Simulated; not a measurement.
AlPd:
```yaml
crystal:
  lattice:
    - [3.04171, 0.00000, 0.00000]
    - [0.00000, 3.04171, 0.00000]
    - [0.00000, 0.00000, 3.04171]
  atoms:
    - { symbol: Pd, position: [0.00000, 0.00000, 0.00000] }
    - { symbol: Al, position: [0.50000, 0.50000, 0.50000] }
```

Relaxed with PBEsol. Special points in fractions of this cell's reciprocal vectors: Γ (0.000, 0.000, 0.000); X (0.000, 0.500, 0.000); M (0.500, 0.500, 0.000); R (0.500, 0.500, 0.500).

**Question.** List the band energies nearest the Fermi level at these points for PBEsol (plane waves, PAW).

**Answer.** In eV from the Fermi level; about four levels below and three above (degenerate sets whole), none deeper than 8.9 eV; points with the same levels are listed once.

```tsv
k	below	above
Γ	-5.25 -5.25 -2.83 -2.83 -2.83	4.53 4.53 4.53
X	-3.95 -3.95 -2.69 -1.05	6.68 9.30 9.30
M	-3.68 -3.68 -2.72 -2.72 -1.89	2.13 2.76 9.31
R	-6.03 -6.03 -6.03 -1.83 -1.83	1.35 2.33 2.33 2.33
```

Space group Pm-3m (CsCl type). The start of the workflow was typed in or built on a structure type; the Crystallography Open Database copy checked does not list it. Its standing as an ambient phase is unchecked. Symmetry was held in the PBEsol relaxation; of distortions, only those at the zone centre were tested. No spin polarisation was allowed. Scalar-relativistic: spin–orbit coupling is off unless named, which matters more the heavier the elements.

Potentials: the earlier of the program's two PAW sets. The files were generated under PBE; for other functionals the program regenerates the frozen cores, and for LDA and PBEsol the local potential too.
